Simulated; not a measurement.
Bi$_{2}$H$_{3}$NSe$_{3}$ in space group P3m1 (No. 156; Pearson symbol hP9), PBE+D3(BJ) in a plane-wave PAW code, all energies at zero smearing, with the estimated change up to a 700 eV cutoff added, with one set of potentials and settings (totals compare only within such a set). Cell of 9 atoms (3 Se, 2 Bi, 1 N, 3 H): -41636.889 eV.

| element | reference phase | E (eV/atom) |
|---|---|---|
| Se | P3_121, 3 atoms in the cell | -5469.4069 |
| Bi | R-3m, 2 atoms in the cell | -12397.0013 |
| N | P4_2/mnm, 4 atoms in the cell | -384.0790 |
| H | Cmce, 4 atoms in the cell | -15.9001 |

Formation energy per atom, worked out: (-41636.889 − 3×(-5469.4069) − 2×(-12397.0013) − 1×(-384.0790) − 3×(-15.9001))/9 = -0.321 eV/atom (-31 kJ per mol of atoms), at 0 K, without zero-point energy or fitted corrections.

A made-up cell: these elements were put on the sites of a structure type; neither database checked (COD, Materials Project) lists it. Whether it is the stable phase at ambient conditions was not checked. Symmetry was held in the PBE+D3(BJ) relaxation. At this level the phase is dynamically unstable (imaginary phonons). The references are the lowest solids computed at this level, not always the standard phases (solids in place of the gases). Spin–orbit coupling is left out wherever it is not named.

Potentials: the later of the program's two PAW sets.
